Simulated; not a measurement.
PaSi in the rocksalt structure

Level of theory: DFT, PBE+U (U_eff = 3 eV on Pa 5f), scalar-relativistic, collinear spin; plane waves to 420 eV with PAW datasets, 10×10×10 k-mesh, Gaussian smearing of 0.05 eV. The datasets are the program's generated set soft_2.

```
Pa Si
1.0
     0.00000    2.94932    2.94932
     2.94932    0.00000    2.94932
     2.94932    2.94932    0.00000
Pa Si
1 1
Direct
  0.50000 0.50000 0.50000
  0.00000 0.00000 0.00000
```

The start was a prototype's sites filled with these elements, not a measured cell.

Magnetic state: ferromagnetic, site spin moments Pa 0.85 μB.

At this volume the pressure is -0.03 GPa.

The cell has space group Fm-3m (read at 0.01 Å). In it the stress is -0.03, -0.03, -0.03, -0.69, -0.69, -0.69 GPa, so the shape isn't fully relaxed, and the largest force component 0.000 eV/Å. Each change below starts from this cell, without further relaxation. Stress is in GPa, positive in compression, in the order xx, yy, zz, yz, xz, xy; energies are counted from the cell above and are free energies with the smearing's entropy, which match forces and stress in a metal.

Question: What happens when atom 2 (Si) is moved by 0.08 Å along x?

Answer: The energy changes by 20.8 meV per cell, and the force on it along the shift is -0.522 eV/Å (−F/u = 6.53 eV/Å²). Stress: 0.59, -0.08, -0.08, -0.68, -0.67, -0.67.
```
atom  Fx (eV/Å)      Fy      Fz
 Pa1      0.522  -0.030  -0.030
 Si2     -0.522   0.030   0.030
```
In a harmonic crystal the energy would rise by −½F·u = ½ × 6.53 × 0.08² eV = 20.9 meV, which matches.

Question: What stress follows from an engineering strain of -2 % in xz, atoms carried along?

Answer: -0.02, -0.15, -0.02, -0.66, -0.14, -0.66 GPa; the energy changes by -2.7 meV per cell.
The change of the stress over the strain gives a clamped-atom stiffness of about 28 GPa for this component.

Open d and f shells can converge to several self-consistent states; this is the one that the run reached. Spin–orbit coupling, which matters for such heavy elements, is left out. The order of the orbitals lowers the symmetry, along an axis that is one of several equivalent ones. Site moments are of spin, integrated over atomic spheres. A displaced or strained copy of the relaxed cell lay 1.4 meV/atom lower, so the structure isn't a true minimum at this level, unless the mesh, which matters in a metal, makes it so. A U this large suits insulating oxides and halides; in metallic or weakly ionic compounds it tends to overlocalise the f shell and to swell the cell, often by several per cent. Moments, order and f weight that it makes in a metal aren't predictions.

Run times: 3 timed runs behind this (inputs of 2 atoms) needed 69 s to 2.4 min of wall time each, on 2 threads (processor not recorded). The program was a development build.
